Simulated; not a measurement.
HgO in space group P3_221 (No. 154; Hg on 3a, O on 3b) under volume change, PBE (plane waves, PAW), shape and atoms relaxed at each volume.

```csv
V (Å³/atom),E − E(relaxed) (meV/atom),P (GPa),gap on the k-mesh (eV)
17.172,9.8,2.16,1.44
17.739,[?],[?],[?]
18.305,0.9,0.52,1.57
18.871,0.0,0.01,1.62
19.437,0.6,-0.37,1.67
20.003,2.5,-0.66,1.70
20.569,[?],[?],[?]
```

Task: Some entries are withheld; supply them.

Result: 
- 17.739, E − E(relaxed) (meV/atom): 3.9
- 17.739, P (GPa): 1.22
- 17.739, gap on the k-mesh (eV): 1.51
- 20.569, E − E(relaxed) (meV/atom): 5.2
- 20.569, P (GPa): -0.88
- 20.569, gap on the k-mesh (eV): 1.74

Task: What does a third-order Birch–Murnaghan fit give for V₀, B₀ and B′?

Result: V₀ = 18.88 Å³/atom, B₀ = 15.1 GPa, B′ = 9.0.

Task: How does the gap respond to pressure near equilibrium?

Result: dE_g/d ln V ≈ 1.6 eV, so dE_g/dP = −(dE_g/d ln V)/B₀ ≈ -110 meV/GPa (for the gap sampled on this mesh).

This is the cinnabar-type form of HgO, a known trigonal polymorph; the common form is orthorhombic. The starting cell was built by putting the elements on the sites of the structure type, not taken from a measured structure. The cell was relaxed with PBE under the symmetry of its start; its stability against distortions is not shown here. The volume moved by 40 % from the start of the relaxation. A crystal of weakly bound chains computed without a dispersion correction: the cell and the soft elastic constants depend strongly on that. Spin–orbit coupling is left out wherever it is not named.

Potentials: the later of the program's two PAW sets.
